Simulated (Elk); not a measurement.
Tl2S with the speed of light scaled

```xyz
3
Lattice="4.0500 0.0000 0.0000 -2.0250 3.5074 0.0000 0.0000 0.0000 6.0633" Properties=species:S:1:pos:R:3 pbc="T T T"
Tl    0.0000    2.3383    4.4008
Tl    2.0250    1.1691    1.6626
S     0.0000    0.0000    0.0000
```

The cell is entry 9012278 of the Crystallography Open Database, unrelaxed.

Level of theory: DFT with LDA, with spin–orbit coupling, in Elk 11.2.3 (with local patches); a Γ-centred 9×9×5 k mesh, Fermi–Dirac smearing of 0.054 eV, R·Kmax = 7.5, lmax = 8, sphere radii Tl 2.88, S 2.26 bohr, no spin polarisation. all-electron APW+lo with Dirac cores.

Elk adds spin–orbit coupling in a second variation, which leaves splittings of heavy p states low (gaps of thallium halides came out 0.2 eV above those of Dirac's equation). Elk's basis wasn't converged run by run.

The speed of light is multiplied by the factor in the first column at a fixed cell: 100 is the non-relativistic limit, and factors under 1 make relativity stronger than in nature. Core levels are depths below the Fermi level (valence top where gapped).

| c/c0 | gap (eV) | Tl 5s (eV) | Tl 4p splitting (eV) | sphere electrons − Z, Tl |
| --- | --- | --- | --- | --- |
| 0.75 | 0.33 | 164.0 | 264.52 | ? |
| 0.85 | 0.00 | 142.4 | 176.26 | -1.190 |
| 1 | 0.00 | ? | 111.80 | -1.290 |
| 5 | 0.00 | 100.4 | 3.42 | -1.538 |
| 100 | 0.00 | 99.6 | 0.01 | -1.548 |

Question: Give the missing entry: row "1", column "Tl 5s (eV)".

Answer: 126.7.

Question: What belongs in the row "0.75", column "sphere electrons − Z, Tl"?

Answer: -1.091.

Question: How does the Tl 4p splitting scale with c?

Answer: From c/c0 = 0.75 to 5 it falls from 264.52 to 3.42 eV, a power of c^-2.29. First-order theory gives c^−2; the excess comes from higher orders in (Z/c)², which pull the p1/2 state in.

Time and hardware: 5 timed runs behind this (inputs of 3 atoms) took 3.4 to 3.7 min of wall time each (median 3.6 min), on one thread of Arm Neoverse V1. Launch command: `OMP_NUM_THREADS=1 elk`. The hosts were shared, so the times are rough.
